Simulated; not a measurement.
K2LiRhF6:
```xyz
10
Lattice="0.0000 3.9122 3.9122 3.9122 0.0000 3.9122 3.9122 3.9122 0.0000" Properties=species:S:1:pos:R:3 pbc="T T T"
K      5.8683     5.8683     5.8683
K      1.9561     1.9561     1.9561
Li     3.9122     3.9122     3.9122
Rh     0.0000     0.0000     0.0000
F      1.9537     3.9122     3.9122
F      5.8707     3.9122     3.9122
F      3.9122     1.9537     3.9122
F      3.9122     5.8707     3.9122
F      3.9122     3.9122     1.9537
F      3.9122     3.9122     5.8707
```

Cartesian axes are those of the cell as given.

Question: Give the high-frequency dielectric tensor and the Born effective charge tensors of the independent atoms from DFPT, the unnamed program at the LDA level (PAW).

Answer: 
ε∞:
```
2.62  0.00  0.00
0.00  2.62  0.00
0.00  0.00  2.62
```
Z* of atom 1 (K), rows: field, columns: displacement, in e:
```
1.22  0.00  0.00
0.00  1.22  0.00
0.00  0.00  1.22
```
Z* of atom 3 (Li), rows: field, columns: displacement, in e:
```
1.42  0.00  0.00
0.00  1.42  0.00
0.00  0.00  1.42
```
Z* of atom 4 (Rh), rows: field, columns: displacement, in e:
```
2.21  0.00  0.00
0.00  2.21  0.00
0.00  0.00  2.21
```
Z* of atom 5 (F), rows: field, columns: displacement, in e:
```
-1.72   0.00   0.00
 0.00  -0.66   0.00
 0.00   0.00  -0.66
```

Space group Fm-3m. The first step of the workflow began from a Materials Project structure, measured or hypothetical; the Crystallography Open Database copy checked does not list it. Whether it is the stable phase at ambient conditions was not checked. Symmetry was held in the LDA relaxation; phonons on a q-mesh show no instability. The run is not spin-polarised. Spin–orbit coupling is left out wherever it is not named.

Potentials: the later of the program's two PAW sets.
